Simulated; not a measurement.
ZnO:
```
ZnO
1.0
    0.00000     2.30905     2.30905
    2.30905     0.00000     2.30905
    2.30905     2.30905     0.00000
O Zn
1 1
Cartesian
  3.46358   3.46358   3.46358
  0.00000   0.00000   0.00000
```

Tensor components refer to the Cartesian frame of this cell.

### Question
Give the high-frequency dielectric tensor and the Born effective charge tensors of the independent atoms from DFPT, PBE (plane waves, PAW).

### Answer

ε∞:
```
5.52  0.00  0.00
0.00  5.52  0.00
0.00  0.00  5.52
```
Z* of atom 1 (O), rows: field, columns: displacement, in e:
```
-2.16   0.00   0.00
 0.00  -2.16   0.00
 0.00   0.00  -2.16
```
Z* of atom 2 (Zn), rows: field, columns: displacement, in e:
```
2.16  0.00  0.00
0.00  2.16  0.00
0.00  0.00  2.16
```

Static charges for comparison (Bader): O1 -1.21, Zn2 +1.21 e. Born charges measure polarisation by displacement and can exceed these by far.

Space group F-43m (zinc blende). The cell is a constructed one: a structure type filled with these elements; the Crystallography Open Database files this formula in space group No. 216, but the cells were not matched. It is not the phase usual at ambient conditions (space group No. 186). The cell was relaxed with PBE under the symmetry of its start; whether a distortion lowers the energy is not shown.

Potentials: the later of the program's two PAW sets.
